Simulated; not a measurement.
With PBEsol in a plane-wave PAW code, SnMo2N in the hexagonal phase (P6_3/mmc; Sn on 2d, Mo on 4f, N on 2a) relaxes to a = 3.218 Å, c = 12.922 Å. N has 6 nearest neighbours from 2.10 Å (octahedral). Its formation energy from the elements is -0.14 eV/atom, with no fitted shifts.

Electronic character: metallic (no gap). The magnetic state found is non-magnetic (starting moments vanished).

An equation-of-state fit gives a bulk modulus of 189 GPa. The relaxed-ion elastic constants in GPa are C11 = 230, C12 = 205, C13 = 138, C33 = 321, C44 = 52.7. The elastic constants imply a Debye temperature near 265 K.

The start of the workflow was typed in or built on a structure type; neither database checked (COD, Materials Project) lists it. Its standing as an ambient phase is unchecked. The cell was relaxed with PBEsol under the symmetry of its start; whether a distortion lowers the energy is not shown. The workflow began spin-polarised and lost its moments. As this level gives no gap, shear constants depend on the k-mesh and smearing (Fermi–Dirac, 0.1 eV here). The references are the lowest solids computed at this level, not always the standard phases (solids in place of the gases). Scalar-relativistic: spin–orbit coupling is off unless named, which matters more the heavier the elements.

Potentials: the earlier of the program's two PAW sets. The files were generated under PBE; for other functionals the program regenerates the frozen cores, and for LDA and PBEsol the local potential too.
